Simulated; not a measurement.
Pd (fcc (Cu type), Fm-3m) at seven volumes, plane-wave PAW PBEsol, scaled uniformly. One row is withheld.

```
V (Å³/atom)  P (GPa)
-----------  -------
13.235         24.97
13.672             ?
14.108          6.79
14.544          0.00
14.981         -5.60
15.417        -10.20
15.853        -13.96
```

**Question.** Fit the shown pressures and predict the withheld one.

**Answer.** P = (3/2)B₀(x^(7/2) − x^(5/2))[1 + (3/4)(B′ − 4)(x − 1)] with x = (V₀/V)^(2/3). Least squares on the six rows gives V₀ = 14.544 Å³/atom, B₀ = 205 GPa, B′ = 5.43. At V = 13.672, x = 1.0421 and P = 14.99 GPa. The run itself gave 15.02 GPa.

The PBEsol relaxation kept the symmetry of its start. The workflow began spin-polarised and lost its moments. The cell computed holds one magnetic atom, so no antiferromagnetic order was within reach.

Potentials: the earlier of the program's two PAW sets. The files were generated under PBE; for other functionals the program regenerates the frozen cores, and for LDA and PBEsol the local potential too.
